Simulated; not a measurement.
Input and command of a calculation (plane waves; scalar-relativistic PAW potentials unless the input names others):

```yaml
crystal:
  lattice:
    - [6.3454235417, 0.0185742468, 0.1569293191]
    - [2.5109372953, 6.335116717, -0.25008245]
    - [3.0163852868, -0.9058423669, 8.6520887555]
  atoms:
    - { symbol: BAx, position: [0.2333765385, 0.7024604899, 0.5936940092] }
    - { symbol: Ba, position: [0.9654102741, 0.2762210755, 0.3807032639] }
    - { symbol: H, position: [0.5072643995, 0.3873858713, 0.2279290258] }
    - { symbol: H, position: [0.5917469141, 0.5818440657, 0.2031533792] }
    - { symbol: H, position: [0.8251553904, 0.1197971582, 0.8555683771] }
    - { symbol: H, position: [0.6566761616, 1.0377186351, 0.8086550067] }
    - { symbol: H, position: [0.7293532084, 0.6100573471, 0.7392533303] }
    - { symbol: H, position: [0.9380585144, 0.4007932234, 0.7500269837] }
    - { symbol: C, position: [0.4902445215, 0.0885914017, 0.5086522959] }
    - { symbol: C, position: [0.7281459736, 0.8768938908, 0.4608621299] }
    - { symbol: C, position: [0.2698106434, -0.0079276349, 0.8856697454] }
    - { symbol: C, position: [0.6126753486, 0.9834791634, 0.1231766528] }
    - { symbol: S, position: [0.0506034226, 0.2256143513, 0.9726778155] }
    - { symbol: S, position: [0.8306124634, 0.7461456982, 0.0547562458] }
    - { symbol: "N", position: [0.4285742835, 0.8249354001, 0.8173809678] }
    - { symbol: "N", position: [0.4539523709, 0.157211184, 0.1736571105] }
    - { symbol: O, position: [0.5114715935, 0.2611615638, 0.5330253029] }
    - { symbol: O, position: [0.6987968452, 0.7044247004, 0.4588086798] }
    - { symbol: O, position: [0.2945500619, 0.0696688188, 0.5196901128] }
    - { symbol: O, position: [0.9308098778, 0.8940482284, 0.429728061] }
    - { symbol: O, position: [0.5330781096, 0.497676348, 0.2823671423] }
    - { symbol: O, position: [0.8055675357, 0.0646215212, 0.7644290877] }
    - { symbol: O, position: [0.8969136706, 0.5005807282, 0.6784640164] }
basis:
  ecutwfc: 420
kpoints:
  mp_grid: { grid: [4, 4, 4] }
hamiltonian:
  xc: pbe
  dispersion: d3bj
scf:
  occupations: { method: gaussian, width: 0.02 }
  max_iter: 80
output:
  forces: true
  eigenvalues: true
  stress: true
relax:
  adjacent_minimum: "off"
  f_tol: 0.04
  max_steps: 70
  cell: { stress_tol: 0.2 }
```

```bash
dft run input.yaml --threads 8 --pin off --max-ram 16384MiB --backend cpu --events-out ev --progress --plain --runs-dir out
```

Q: Will this input run?

A: The program refuses it, because of an unknown element (crystal.atoms[0].symbol: "Ba" → "BAx"). With the sound run's settings it is accepted.

Abridged log:
```
Error: YAML parse error: error: line 7 column 17: `BAx` is not an element symbol (H … Og, case-exact)
 --> <input>:7:17
  |
5 |     - [3.0163852868, -0.9058423669, 8.6520887555]
6 |   atoms:
7 |     - { symbol: BAx, position: [0.2333765385, 0.7024604899, 0.5936940092] }
  |                 ^ `BAx` is not an element symbol (H … Og, case-exact)
8 |     - { symbol: Ba, position: [0.9654102741, 0.2762210755, 0.3807032639] }
9 |     - { symbol: H, position: [0.5072643995, 0.3873858713, 0.2279290258] }
  |
```